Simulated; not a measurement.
Input:

Input:
```yaml
crystal:
  lattice:
    - [7.0869971271, 0.0, 0.0]
    - [0.0, 7.0869971271, 0.0]
    - [0.0, 0.0, 7.0869971271]
  atoms:
    - { symbol: Mg, position: [0.0, 0.0, 0.0] }
    - { symbol: Mg, position: [0.5, 0.0, 0.5] }
    - { symbol: Mg, position: [0.5, 0.5, 0.0] }
    - { symbol: Mg, position: [0.0, 0.5, 0.5] }
    - { symbol: Te, position: [0.3874273284, 0.3874273284, 0.3874273284] }
    - { symbol: Te, position: [0.6125726716, 0.6125726716, 0.6125726716] }
    - { symbol: Te, position: [0.1125726716, 0.6125726716, 0.8874273284] }
    - { symbol: Te, position: [0.8874273284, 0.3874273284, 0.1125726716] }
    - { symbol: Te, position: [0.8874273284, 0.1125726716, 0.6125726716] }
    - { symbol: Te, position: [0.1125726716, 0.8874273284, 0.3874273284] }
    - { symbol: Te, position: [0.6125726716, 0.8874273284, 0.1125726716] }
    - { symbol: Te, position: [0.3874273284, 0.1125726716, 0.8874273284] }
kpoints:
  mp_grid: { grid: [4, 4, 4] }
hamiltonian:
  xc: r2scan
  pseudopotentials: { paw: { folder: ./paw }, kind: paw }
scf:
  occupations: { method: gaussian, width: 0.01 }
relax:
  f_tol: 0.01
  max_steps: 60
  cell: { stress_tol: 0.008 }
output: { eigenvalues: true }
```

Output (shortened):

```
Pseudopotential: Mg, paw, valence charge 10
Pseudopotential: Te, paw, valence charge 16
Functional definition: r2SCAN
Crystal: 12 atoms, lattice volume = 355.948 Å³
Basis set: ecut = 500 eV, 9045 PW (Γ), exchange–correlation on 216×216×216 points (64 copies of the dense FFT grid, shifted against one another)
Bands: 101, of which v1, the nominal top of the filled ones, is band 84 counted from 1 (83 counted from 0)
Symmetry: 24 space group operations
Space group: Pa-3 (ITA 205), of the structure as read, at distance tolerance 7.1e-5 Å
k-points: 11 of 64
iter 1 solved again at ethr=2.05e-3 eV; its pass at ethr=3.10e-3 eV (dr2=3.44e0 eV) is discarded
SCF iter   1: F=—  HF=-63673.256211 eV  |F-HF|=—  |Δ(HF+E_count)|=         —  Δρ=3.30e-2  dr2=3.46e0  dr2_τ=1.50e-2  ethr=2.05e-3  ⟨swp⟩=2.5  Hψ=5901  notcnv=0
preconditioner: auto → Resta (q_TF=auto, 2.407 Å⁻¹)
SCF iter   2: F=—  HF=-63673.199880 eV  |F-HF|=—  |Δ(HF+E_count)|=   5.63e-2  Δρ=1.74e-2  dr2=9.01e-1  dr2_τ=9.26e-3  ethr=2.05e-3  ⟨swp⟩=4.1  Hψ=2425  notcnv=0
SCF iter   3: F=—  HF=-63673.388559 eV  |F-HF|=—  |Δ(HF+E_count)|=   1.89e-1  Δρ=3.76e-3  dr2=4.77e-2  dr2_τ=7.22e-4  ethr=5.36e-4  ⟨swp⟩=4.1  Hψ=1826  notcnv=0  defer=25
SCF iter   4: F=—  HF=-63673.412818 eV  |F-HF|=—  |Δ(HF+E_count)|=   2.43e-2  Δρ=6.99e-4  dr2=2.39e-3  dr2_τ=4.50e-5  ethr=2.84e-5  ⟨swp⟩=3.6  Hψ=1832  notcnv=0  defer=77
SCF iter   5: F=—  HF=-63673.413623 eV  |F-HF|=—  |Δ(HF+E_count)|=   8.05e-4  Δρ=1.34e-4  dr2=5.75e-5  dr2_τ=1.77e-6  ethr=1.42e-6  ⟨swp⟩=2.4  Hψ=1933  notcnv=0  defer=77
SCF iter   6: F=—  HF=-63673.413824 eV  |F-HF|=—  |Δ(HF+E_count)|=   2.00e-4  Δρ=4.24e-5  dr2=3.70e-6  dr2_τ=1.69e-7  ethr=3.42e-8  ⟨swp⟩=2.0  Hψ=1946  notcnv=0  defer=77
SCF iter   7: F=—  HF=-63673.413826 eV  |F-HF|=—  |Δ(HF+E_count)|=   1.89e-6  Δρ=1.02e-5  dr2=5.48e-7  dr2_τ=7.04e-9  ethr=2.20e-9  ⟨swp⟩=2.0  Hψ=1958  notcnv=0  defer=77
SCF iter   8: F=-63673.413826 eV  HF=-63673.413826 eV  |F-HF|=1.75e-8  |Δ(HF+E_count)|=   1.03e-7  Δρ=2.52e-6  dr2=2.40e-8  dr2_τ=4.14e-10  ethr=5.95e-11  ⟨swp⟩=11.6  Hψ=6185  notcnv=0
SCF 1 converged in 8 iterations: F = -63673.413826 eV  dr2 = 2.40e-8
relax step   1: F+E_penalty+E_count = -63673.41382565 eV  Δ(F+E_penalty+E_count) = +0.000e0 eV  max|allowed force component| = 3.489e-4 eV/Å  Δτ_max = 0.0000 Å  P = -0.002 GPa  Ω = 355.948 Å³  (8 SCF iters, dr2 threshold 1.00e-7 eV, accepted)
Crystal: 12 atoms, lattice volume = 355.948 Å³
iter 1 solved again at ethr=2.04e-7 eV; its pass at ethr=3.10e-3 eV (dr2=3.43e-4 eV) is discarded
SCF iter   1: F=—  HF=-63673.413669 eV  |F-HF|=—  |Δ(HF+E_count)|=         —  Δρ=2.61e-6  dr2=2.49e-8  dr2_τ=3.91e-10  ethr=2.04e-7  ⟨swp⟩=6.1  Hψ=8353  notcnv=0
preconditioner: auto → Resta (q_TF=auto, 2.407 Å⁻¹)
SCF iter   2: F=—  HF=-63673.413826 eV  |F-HF|=—  |Δ(HF+E_count)|=   1.56e-4  Δρ=1.80e-6  dr2=1.23e-8  dr2_τ=4.00e-10  ethr=1.48e-11  ⟨swp⟩=3.8  Hψ=2981  notcnv=0
SCF iter   3: F=—  HF=-63673.413826 eV  |F-HF|=—  |Δ(HF+E_count)|=   6.62e-9  Δρ=9.50e-7  dr2=3.98e-9  dr2_τ=3.04e-11  ethr=7.30e-12  ⟨swp⟩=2.3  Hψ=1367  notcnv=0
SCF iter   4: F=—  HF=-63673.413826 eV  |F-HF|=—  |Δ(HF+E_count)|=   2.98e-9  Δρ=1.67e-7  dr2=7.63e-11  dr2_τ=5.15e-12  ethr=2.37e-12  ⟨swp⟩=2.0  Hψ=1578  notcnv=0
SCF iter   5: F=—  HF=-63673.413826 eV  |F-HF|=—  |Δ(HF+E_count)|=  3.64e-11  Δρ=5.59e-8  dr2=6.44e-12  dr2_τ=4.10e-13  ethr=1.00e-12  ⟨swp⟩=1.4  Hψ=1119  notcnv=0
SCF iter   6: F=-63673.413826 eV  HF=-63673.413826 eV  |F-HF|=5.82e-11  |Δ(HF+E_count)|=  1.46e-11  Δρ=2.28e-8  dr2=1.25e-12  dr2_τ=7.57e-14  ethr=1.00e-12  ⟨swp⟩=7.3  Hψ=5405  notcnv=0
SCF 2 converged in 6 iterations: F = -63673.413826 eV  dr2 = 1.25e-12
relax step   2: F+E_penalty+E_count = -63673.41382565 eV  Δ(F+E_penalty+E_count) = -3.754e-9 eV  max|allowed force component| = 3.506e-4 eV/Å  Δτ_max = 0.0000 Å  P = -0.002 GPa  Ω = 355.948 Å³  stress off target by 1.96e-3 GPa  SCF on the basis re-selected at …
basis re-selected at this cell: Δ(F+E_penalty+E_count) = -3.754e-9 eV, ΔP = +0.000 GPa vs the last step
the relaxation is at rest under the 24 symmetry operations that the run kept from its start: a minimum is not shown …
SCF converged after 6 iterations
Stability not checked: this state was not tested for a lower state beside it, because too few of the mixer's solves of this state at the end of the SCF gave a …
Free energy (F): -63673.413826 eV
Harris-Foulkes:  -63673.413826 eV  (|F-HF|=5.82e-11)
Internal energy: -63673.413826 eV  (E = F + TS)
E sigma→0 (E₀):  -63673.413826 eV
Fermi energy:    8.085914 eV
--- Per-component energies (eV) ---
  E_band       = -3681.907090
  E_kinetic    = 1654.569451
  E_local      = -19966.631314  (includes V_loc(G=0)·N_el)
  E_nonlocal   = 1313.188265
  E_hartree    = 8896.156483
  E_xc         = -1003.047912
  E_vxc        = -1007.191500  (∫ρ·V_xc dr)
  E_paw        = -38797.856152  (= ΣΔE_a)
  E_vpaw       = -3527.743656  (= ΣTr[D̂ρ^β])
  E_aug_tail   = 0.000057  (compensation charges beyond the density's cutoff)
  E_vtau       = 59.588598  (kinetic-family band-sum trace: ∫τ·v_τ [+ j·A + Jᵃ·Aᵃ] dr)
  E_ewald      = -15771.966861
  E_core_change = 2.174156  (= ΣΔE_core)
  E_smearing   =  0.000000  (= −TS)
  E_closure    =  0.000000  (closes the sum)
  Σ components = -63673.413826   (vs F -63673.413826, Δ=0.00e0)
  [band-id]    e_kinetic+e_local+e_nonlocal+2·e_hartree+e_vxc+e_vpaw+e_augmentation_tail+e_vtau = -3681.907132   (vs E_band -3681.907090, Δ=-4.17e-5)
--- Forces (eV/Å), atoms counted from 1 ---
  atom   1  Mg     0.00000000     0.00000000     0.00000000
  atom   2  Mg     0.00000000     0.00000000     0.00000000
  atom   3  Mg     0.00000000     0.00000000     0.00000000
  atom   4  Mg     0.00000000     0.00000000     0.00000000
  atom   5  Te     0.00035065     0.00035065     0.00035065
  atom   6  Te    -0.00035065    -0.00035065    -0.00035065
  atom   7  Te    -0.00035065    -0.00035065     0.00035065
  atom   8  Te     0.00035065     0.00035065    -0.00035065
  atom   9  Te     0.00035065    -0.00035065    -0.00035065
  atom  10  Te    -0.00035065     0.00035065     0.00035065
  atom  11  Te    -0.00035065     0.00035065    -0.00035065
  atom  12  Te     0.00035065    -0.00035065     0.00035065
  max |Σ_I F_I| component: 9.43e-18 eV/Å
--- Stress (GPa, compression-positive) ---
       -0.001960       0.000000       0.000000
        0.000000      -0.001960       0.000000
        0.000000       0.000000      -0.001960
  P = ⅓ Tr σ = -0.0020 GPa (-0.020 kbar)
--- Band table (eV; the first three rows and the last of 11) ---
  k-point 0: bands = ["-71.3705", "-71.3705", "-71.3705", "-71.3705", "-36.4704", "-36.4704", "-36.4704", "-36.4704", "-36.4653", "-36.4653", "-36.4653", "-36.4653", "-36.4653", "-36.4652", "-36.4652", "-36.4652", "-29.9597", "-29.9597", "-29.9597", …
  k-point 1: bands = ["-71.3705", "-71.3705", "-71.3705", "-71.3705", "-36.4704", "-36.4704", "-36.4704", "-36.4704", "-36.4653", "-36.4653", "-36.4653", "-36.4653", "-36.4653", "-36.4653", "-36.4653", "-36.4652", "-29.9597", "-29.9597", "-29.9596", …
  k-point 2: bands = ["-71.3705", "-71.3705", "-71.3705", "-71.3705", "-36.4704", "-36.4704", "-36.4704", "-36.4704", "-36.4653", "-36.4653", "-36.4653", "-36.4653", "-36.4653", "-36.4653", "-36.4653", "-36.4653", "-29.9597", "-29.9597", "-29.9592", …
  k-point 10: bands = ["-71.3705", "-71.3705", "-71.3705", "-71.3705", "-36.4704", "-36.4704", "-36.4704", "-36.4704", "-36.4653", "-36.4653", "-36.4653", "-36.4653", "-36.4652", "-36.4652", "-36.4652", "-36.4652", "-29.9594", "-29.9594", "-29.9594", …
--- Relaxed structure (1 steps of the walk, 1 accepted, 1 SCFs on fresh bases) ---
  F+E_penalty+E_count = -63673.41382565 eV   max|allowed force component| = 3.506e-4 eV/Å   (the final SCF, on the basis selected at the relaxed cell)
  cell:  # Å, volume = 355.9482 Å³
    - [7.0869971271, 0.0, 0.0]
    - [0.0, 7.0869971271, 0.0]
    - [0.0, 0.0, 7.0869971271]
  atoms:
    - { symbol: Mg, position: [0.0, 0.0, 0.0] }
    - { symbol: Mg, position: [0.5, 0.0, 0.5] }
    - { symbol: Mg, position: [0.5, 0.5, 0.0] }
    - { symbol: Mg, position: [0.0, 0.5, 0.5] }
    - { symbol: Te, position: [0.3874273284, 0.3874273284, 0.3874273284] }
    - { symbol: Te, position: [0.6125726716000001, 0.6125726716000001, 0.6125726716000001] }
    - { symbol: Te, position: [0.1125726716, 0.6125726716000001, 0.8874273284] }
    - { symbol: Te, position: [0.8874273284, 0.3874273284, 0.1125726716] }
    - { symbol: Te, position: [0.8874273284, 0.1125726716, 0.6125726716000001] }
    - { symbol: Te, position: [0.1125726716, 0.8874273284, 0.3874273284] }
    - { symbol: Te, position: [0.6125726716000001, 0.8874273284, 0.1125726716] }
    - { symbol: Te, position: [0.3874273284, 0.1125726716, 0.8874273284] }
```

Cost: very roughly 2.1 core-minutes on shared cores.

The workflow started from a Materials Project entry (that database holds measured and hypothetical structures alike); the Crystallography Open Database files this formula in space group No. 205, but the cells were not matched. Whether it is the stable phase at ambient conditions was not checked. The cell was relaxed with r²SCAN under the symmetry of its start; whether a distortion lowers the energy is not shown. Spin–orbit coupling is left out wherever it is not named.

Potentials: the earlier of the program's two PAW sets. The files were generated under PBE; for other functionals the program regenerates the frozen cores, and for LDA and PBEsol the local potential too.

The program is a plane-wave DFT code.
